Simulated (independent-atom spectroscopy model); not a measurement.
BaGe: photoelectron survey

Material: BaGe, density 5.371 g/cm³ (from a cell in the Crystallography Open Database). Peak areas are calculated for a homogeneous solid (computed cross sections, dipole angular factors, TPP-2M paths, tabulated binding energies of the elements, no chemical shifts). The TPP-2M gap parameter is set to 0, which shortens the paths if the solid is an insulator. Listed are full shells bound by more than 14 eV, with kinetic energy above 150 eV and area above 1 % of the strongest (a doublet is listed only if both partners pass the cuts on binding and kinetic energy, and then whole if its stronger partner passes 1 %); Auger lines and the 2s levels of N, O and F are left out, and shallow levels are bands in real solids.

Conditions: photon energy 1486.7 eV, 45° between source and analyser.

```csv
binding energy (eV),assignment,relative intensity
14.8,Ba 5p3/2,2.5
17.0,Ba 5p1/2,1.3
29.2,Ge 3d5/2,5.8
29.8,Ge 3d3/2,4.0
30.3,Ba 5s,1.3
89.9,Ba 4d5/2,22.2
92.6,Ba 4d3/2,15.3
120.8,Ge 3p3/2,14.5
124.9,Ge 3p1/2,7.6
178.6,Ba 4p3/2,15.7
180.1,Ge 3s,6.8
192.0,Ba 4p1/2,7.6
253.5,Ba 4s,6.0
780.5,Ba 3d5/2,100.0
795.7,Ba 3d3/2,68.2
1063.0,Ba 3p3/2,31.6
1137.0,Ba 3p1/2,12.8
1217.0,Ge 2p3/2,47.2
1248.1,Ge 2p1/2,22.6
1293.0,Ba 3s,5.7
```
